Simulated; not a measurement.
### Question
AlB$_{2}$ in space group P6/mmm (No. 191; Al on 1a, B on 2d) is relaxed with r²SCAN in a plane-wave PAW code. What lattice parameters of the conventional cell result?

### Answer
a = 2.995 Å, c = 3.262 Å.

### Question
Is it a metal or does it have a gap at this level?

### Answer
No gap at this level.

Symmetry was held in the r²SCAN relaxation; of distortions, only those at the zone centre were tested.

Potentials: the later of the program's two PAW sets.
